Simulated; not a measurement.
The relaxed structure here is a generated cell of Ta: the first start was made by placing the elements on the sites of a structure type, and the end was not matched to a known phase here, so it may be hypothetical. Known forms of Ta include space group No. 229.

The end point of a relaxation of Ta. These are PBEsol (plane waves to 420 eV, PAW, scalar-relativistic) values and carry that method's errors.

```xyz
2
Lattice="0.0000 3.0012 3.0012 3.0012 0.0000 3.0012 3.0012 3.0012 0.0000" Properties=species:S:1:pos:R:3 pbc="T T T"
Ta     4.5019     4.5019     4.5019
Ta     3.0012     3.0012     3.0012
```

**Question.** Find the space group and the Wyckoff positions (tolerance 0.01 Å).

**Answer.** Space group Fd-3m, origin choice 1 (No. 227); a = b = c = 6.002 Å, α = β = γ = 90.00°

```tsv
atom	site	symmetry	x	y	z
Ta	8a	-43m	0.0000	0.0000	0.0000
```

This is the diamond type.

**Question.** Give the shortest distances between elements (the closest pairs, up to four, under 3.6 Å).

**Answer.** Ta–Ta 2.60 Å.

```yaml
volume_per_atom: 27.03 Å³
band_gap: zero (metallic)
Density of states at the Fermi level: about 1.7 states/eV/atom (0.05 eV Fermi–Dirac broadening, 13×13×13 k-mesh)
```

No spin polarisation in the result.

The run could not lower the symmetry of its start; a shaken copy of this end point relaxes with PBEsol to Cccm (No. 66), 2.94 eV/atom lower.
